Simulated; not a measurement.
## LuZn3 (AuCu3-type structure)

Method: PBE, scalar-relativistic; no spin polarisation; PAW, 420 eV, Γ-centred 8×8×8 mesh, 0.05 eV Gaussian smearing; PAW files: the program's generated set soft_2.

```xyz
4
Lattice="4.1939 0.0000 0.0000 0.0000 4.1939 0.0000 0.0000 0.0000 4.1939" Properties=species:S:1:pos:R:3 pbc="T T T"
Lu    0.0000    0.0000    0.0000
Zn    0.0000    2.0969    2.0969
Zn    2.0969    2.0969    0.0000
Zn    2.0969    0.0000    2.0969
```

The start was a prototype's sites filled with these elements, not a measured cell.

The cell above was scaled in volume, its shape and atoms being fixed by the lattice's symmetry. Energies are counted from the cell above.

```csv
V (Å³/atom),ΔE (meV/atom),P (GPa)
17.43,12.9,4.3
17.70,6.6,3.0
18.07,1.6,1.4
18.44,0.0,0.0
18.81,1.5,-1.3
19.18,5.7,-2.4
19.73,16.5,-3.9
20.29,32.0,-5.1
```

What do the points give for the equilibrium volume, the bulk modulus and its pressure derivative (third-order Birch–Murnaghan)?

V0 = 18.44 Å³/atom, B0 = 66 GPa, B0′ = 4.6.

B0·V0 = 66.4 GPa × 18.44 Å³ = 7.64 eV/atom sets the scale: near the minimum ΔE ≈ ½ B0 V0 x², with x = V/V0 − 1, and a pressure of 0.7 GPa squeezes the volume by about 1 %. At the ends of the curve: x = −5.5 % predicts 11.6 meV/atom and the run gives 12.9; x = +10.0 % predicts 38.2 meV/atom and the run gives 32.0. The lopsidedness is anharmonic: atoms resist being pushed together more than being pulled apart.

For elements this heavy, spin–orbit coupling would shift levels and gaps; it isn't included here. The run is a metal.

Time and hardware: 8 of the runs behind this (PBE single point; inputs of 4 atoms) took 3 to 23 s of wall time each (median 3.5 s), on 2 threads of Arm Neoverse V2. Launch command: `dft run input.yaml --threads 2 --pin off --max-ram 2662MiB --backend cpu --events-out ev --progress --plain --runs-dir out`. The hosts were shared, and the program was a development build.
